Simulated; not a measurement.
Ba₂ZnN₂ in space group I4/mmm (No. 139; Ba on 4e, Zn on 2a, N on 4e), plane-wave PAW PBE, all energies at zero smearing, with the estimated change up to a 700 eV cutoff added, with one set of potentials and settings (totals compare only within such a set). Cell of 5 atoms (2 Ba, 1 Zn, 2 N): -15988.401 eV.

```csv
element,reference phase,E (eV/atom)
Ba,"Im-3m, 1 atoms in the cell",-5949.5401
Zn,"C2/m, 3 atoms in the cell",-3319.0295
N,"Pa-3, 8 atoms in the cell",-384.0325
```

Formation energy per atom, worked out: (-15988.401 − 2×(-5949.5401) − 1×(-3319.0295) − 2×(-384.0325))/5 = -0.445 eV/atom (-43 kJ per mol of atoms), at 0 K, without zero-point energy or fitted corrections.

The workflow started from an entry of the Crystallography Open Database (COD). Whether it is the stable phase at ambient conditions was not checked. Symmetry was held in the PBE relaxation; whether a distortion lowers the energy is not shown. The references are the lowest solids computed at this level, not always the standard phases (solids in place of the gases). Scalar-relativistic: spin–orbit coupling is off unless named, which matters more the heavier the elements.

Potentials: the later of the program's two PAW sets.
